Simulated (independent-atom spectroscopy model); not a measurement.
## X-ray reflectivity of BaTiO₃ / SiC

Simulated: specular X-ray reflectivity by Parratt recursion with Névot-Croce roughness and Henke factors; no beam divergence or background; θ is the grazing angle of incidence, not 2θ. Photon energy 10000 eV; layers from the top.

```
 layer  density (g/cm³)  thickness (nm)  roughness of its top (nm)
BaTiO₃             5.53            28.1                       0.78
   SiC             3.21       substrate                       0.25
```

(θ (°), log₁₀ R): (0.080, -0.02), (0.110, -0.03), (0.140, -0.04), (0.170, -0.06), (0.200, -0.08), (0.230, -0.13), (0.260, -0.33), (0.290, -1.09), (0.320, -1.05), (0.350, -1.63), (0.380, -1.77), (0.410, -1.69), (0.440, -2.14), (0.470, -2.51), (0.500, -2.20), (0.530, -2.36), (0.560, -2.98), (0.590, -2.90), (0.620, -2.66), (0.650, -2.91), (0.680, -3.62), (0.710, -3.29), (0.740, -3.08), (0.770, -3.37), (0.800, -4.21), (0.830, -3.69), (0.860, -3.46), (0.890, -3.75), (0.920, -4.80), (0.950, -4.10), (0.980, -3.82), (1.010, -4.09), (1.040, -5.36), (1.070, -4.52), (1.100, -4.16), (1.130, -4.37), (1.160, -5.59), (1.190, -4.96), (1.220, -4.48), (1.250, -4.63), (1.280, -5.57), (1.310, -5.37), (1.340, -4.80), (1.370, -4.88), (1.400, -5.55), (1.430, -5.70), (1.460, -5.10), (1.490, -5.11), (1.520, -5.58), (1.550, -5.88), (1.580, -5.39), (1.610, -5.33), (1.640, -5.66), (1.670, -5.96), (1.700, -5.64), (1.730, -5.55), (1.760, -5.76), (1.790, -6.02), (1.820, -5.86), (1.850, -5.76)

The reflectivity stays below one half from 0.26° on. Away from its ends the grid shows 14 minima deeper than 0.02 in log₁₀ R, and log₁₀ R is -5.8 at 1.85°.
